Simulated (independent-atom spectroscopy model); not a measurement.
## X-ray fluorescence of Ho₃GaO₆

Material: Ho₃GaO₆, density 8.442 g/cm³ (from a DFT-relaxed cell). Calculated with the Sherman equation for a thick sample under monochromatic light: primary fluorescence only, ideal detector. Only a fixed set of main lines is modelled (Kα, Kβ; from Sc Lℓ, Lη, Lα, Lβ1-4,6,15, Lγ1-3; from Gd Mα and Mβ, which are rough), and Siegbahn partners within 80 eV are merged at their weighted mean. Lines under 1 keV or 0.3 % are left out.

Conditions: 59.54 keV photons, incidence 45°, take-off 45° from the surface.

| energy (keV) | assignment | relative intensity | depth (μm) |
| --- | --- | --- | --- |
| 6.716 | Ho Lα1,2 | 1.7 | 4.9 |
| 7.526 | Ho Lβ1 | 1.3 | 6.4 |
| 7.910 | Ho Lβ2,15 | 0.42 | 7.2 |
| 46.700 | Ho Kα2 | 55.4 | 57 |
| 47.547 | Ho Kα1 | 100.0 | 58 |
| 53.695 | Ho Kβ3 | 11.7 | 63 |
| 53.877 | Ho Kβ1 | 22.6 | 63 |
| 55.299 | Ho Kβ2 | 7.9 | 64 |

The depth is the 1/e sampling depth of each line in this geometry.

No peak is listed for Ga, O: its lines are not excited, lie outside the range or fall under the cut.
